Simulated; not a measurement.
Relaxed-ion elastic tensor of TiPbO3 in space group P4mm (No. 99; Ti on 1b, Pb on 1a, O on 2c, O on 1b) in GPa (Voigt order), plane-wave PAW r²SCAN; density 7.60 g/cm³, 13.25 Å³ per atom.

```
 219   100  65.0   0.0   0.0   0.0
 100   219  65.0   0.0   0.0   0.0
65.0  65.0  45.5   0.0   0.0   0.0
 0.0   0.0   0.0  51.4   0.0   0.0
 0.0   0.0   0.0   0.0  51.4   0.0
 0.0   0.0   0.0   0.0   0.0   103
```

Question: Is the crystal mechanically stable?

Answer: Yes: the smallest eigenvalue of C is 17.5 GPa.

Question: Work out the Voigt, Reuss and Hill averages.

Answer: K_V = 105, K_R = 40.4, K_H = 72.7; G_V = 58.1, G_R = 29.6, G_H = 43.8 GPa.

Question: Give Young's modulus, Poisson's ratio, Pugh's ratio and the universal anisotropy index.

Answer: E = 9KG/(3K + G) = 109 GPa; ν = 0.25; K/G = 1.66 (near the Pugh limit of 1.75, no verdict); A_U = 5G_V/G_R + K_V/K_R − 6 = 6.41.

Question: Estimate the sound speeds and the Debye temperature.

Answer: v_l = √((K + 4G/3)/ρ) = 4150 m/s, v_t = √(G/ρ) = 2400 m/s, mean 2670 m/s; Θ = (h/k)(3n/4πV)^(1/3) v_m = 335 K.

Question: Solve the Christoffel equation for the three sound speeds along x, y, z.

Answer: Eigenvalues of C_ijkl n_j n_l equal ρv² (piezoelectric stiffening left out). In km/s, slowest first: x 2.60, 3.68, 5.37; y 2.60, 3.68, 5.37; z 2.45, 2.60, 2.60.

Question: How much does each axis shrink under pressure?

Answer: Linear compressibilities β_i = Σ_j S_ij (j = 1 to 3): x -3.2, y -3.2, z 31 per TPa.

Its axis ratio c/a = 1.17 departs by over 6 % from that of the usual cell of this phase: another minimum, or an error of the functional. Symmetry was held in the r²SCAN relaxation; phonons on a q-mesh show no instability. No spin polarisation was allowed. Spin–orbit coupling is left out wherever it is not named.

Potentials: the earlier of the program's two PAW sets.
